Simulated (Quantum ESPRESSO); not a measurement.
Field gradients of Mg(AlS2)2 from the PAW reconstruction of the field gradient on a scalar-relativistic PBE ground state (a modified build of Quantum ESPRESSO, JTH datasets), 20 Ha, k-mesh 7×7×7 through Γ:

```yaml
crystal:
  lattice:
    - [1.85762, 1.07249, 12.96114]
    - [-1.85762, 1.07249, 12.96114]
    - [0.00000, -2.14499, 12.96114]
  atoms:
    - { symbol: Mg, position: [0.00000, 0.00000, 0.00000] }
    - { symbol: Al, position: [0.24200, 0.24200, 0.24200] }
    - { symbol: Al, position: [0.75800, 0.75800, 0.75800] }
    - { symbol: S, position: [0.11622, 0.11622, 0.11622] }
    - { symbol: S, position: [0.88378, 0.88378, 0.88378] }
    - { symbol: S, position: [0.29781, 0.29781, 0.29781] }
    - { symbol: S, position: [0.70219, 0.70219, 0.70219] }
```
The cell comes from the Materials Project (a computed structure). It is Mg(AlS2)2 in R-3m; whether this form has been observed was not checked. Stability against distortions was not tested.

Vzz is the sum of three terms, each taken along its main axis: the smooth valence density, the ions (nucleus and frozen core) with the augmentation charges of all other spheres, and the all-electron minus smooth density in the atom's own sphere. The split hangs on the datasets.  Cores are frozen. Against all-electron runs on small test molecules, this scheme's |Vzz| missed by −7 % on Al, −3 % on S.

| site | smooth valence density | ions and other spheres | own sphere | Vzz (a.u.) |
|---|---|---|---|---|
| Al (atoms 2, 3) | -0.076 | 0.050 | … | … |
| S1 (atoms 4, 5) | -0.005 | -0.039 | … | … |
| S2 (atoms 6, 7) | 0.020 | 0.026 | … | … |

Fill in the missing entries.


- Al (atoms 2, 3), own sphere: -0.233
- Al (atoms 2, 3), Vzz (a.u.): -0.260
- S1 (atoms 4, 5), own sphere: -0.755
- S1 (atoms 4, 5), Vzz (a.u.): -0.799
- S2 (atoms 6, 7), own sphere: 0.786
- S2 (atoms 6, 7), Vzz (a.u.): 0.831
